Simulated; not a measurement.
KTe:
```cif
data_K4Te4
_chemical_formula_sum 'K4 Te4'
_space_group_name_H-M_alt 'P63/mmc'
_space_group_IT_number 194
_space_group_name_Hall '-P 6c 2c'
_cell_length_a 5.43029
_cell_length_b 5.43029
_cell_length_c 11.69699
_cell_angle_alpha 90.000
_cell_angle_beta 90.000
_cell_angle_gamma 120.000
loop_
_atom_site_label
_atom_site_type_symbol
_atom_site_symmetry_multiplicity
_atom_site_Wyckoff_symbol
_atom_site_fract_x
_atom_site_fract_y
_atom_site_fract_z
_atom_site_occupancy
K1 K 2 a 0.00000 0.00000 0.00000 1
K2 K 2 c 0.33333 0.66667 0.25000 1
Te1 Te 4 f 0.66667 0.33333 0.13043 1
```

Relaxed at zero pressure with LDA (plane waves, PAW).

### Question
The volume is lowered by 6 % and shape and atoms relax at that volume. What pressure results, and how do the axes share the change?

### Answer
1.2 GPa; a -1.6 %, b -1.6 %, c -3.0 %; the energy rises by 8 meV/atom.

### Question
The gap sampled on the k-mesh is 0.54 eV before. And after?

### Answer
0.53 eV.

### Question
Give the new structure.

### Answer

Space group P6₃/mmc (No. 194); a = b = 5.345 Å, c = 11.347 Å, α = β = 90.00°, γ = 120.00°

```json
[
 {"atom": "K", "site": "2a", "symmetry": "-3m.", "x": "0.0000", "y": "0.0000", "z": "0.0000"},
 {"atom": "K", "site": "2c", "symmetry": "-6m2", "x": "0.3333", "y": "0.6667", "z": "0.2500"},
 {"atom": "Te", "site": "4f", "symmetry": "3m.", "x": "0.6667", "y": "0.3333", "z": "0.1271"}
]
```

The phase is kept; no other phase was compared at this pressure.

Space group P6_3/mmc. The workflow started from a Materials Project entry (that database holds measured and hypothetical structures alike); the Crystallography Open Database files this formula in space group No. 194, but the cells were not matched. Its standing as an ambient phase is unchecked. Symmetry was held in the LDA relaxation; its stability against distortions is not shown here. Scalar-relativistic: spin–orbit coupling is off unless named, which matters more the heavier the elements.

Potentials: the later of the program's two PAW sets.
